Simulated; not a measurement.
BaTiNOF in space group Pmmm (No. 47; Pearson symbol oP5) under volume change, PBEsol (plane waves, PAW), shape and atoms relaxed at each volume.

```tsv
V (Å³/atom)	E − E(relaxed) (meV/atom)	P (GPa)	gap on the k-mesh (eV)
11.975	59.0	17.41	0.01
12.765	(withheld)	(withheld)	(withheld)
13.160	0.0	0.00	0.10
13.555	5.2	-4.10	0.11
13.949	19.7	-7.56	0.10
14.344	(withheld)	(withheld)	(withheld)
```

**Question.** Some entries are withheld; supply them.

**Answer.** 
- 14.344, E − E(relaxed) (meV/atom): 42.0
- 14.344, P (GPa): -10.45
- 14.344, gap on the k-mesh (eV): 0.08
- 12.765, E − E(relaxed) (meV/atom): 5.8
- 12.765, P (GPa): 4.87
- 12.765, gap on the k-mesh (eV): 0.07

**Question.** What does a third-order Birch–Murnaghan fit give for V₀, B₀ and B′?

**Answer.** V₀ = 13.16 Å³/atom, B₀ = 148 GPa, B′ = 4.6.

The start of the workflow was typed in or built on a structure type; neither database checked (COD, Materials Project) lists it. Its standing as an ambient phase is unchecked. Symmetry was held in the PBEsol relaxation. At this level the phase is dynamically unstable (imaginary phonons). The workflow began spin-polarised and lost its moments. Spin–orbit coupling is left out wherever it is not named.

Potentials: the earlier of the program's two PAW sets. The files were generated under PBE; for other functionals the program regenerates the frozen cores, and for LDA and PBEsol the local potential too.
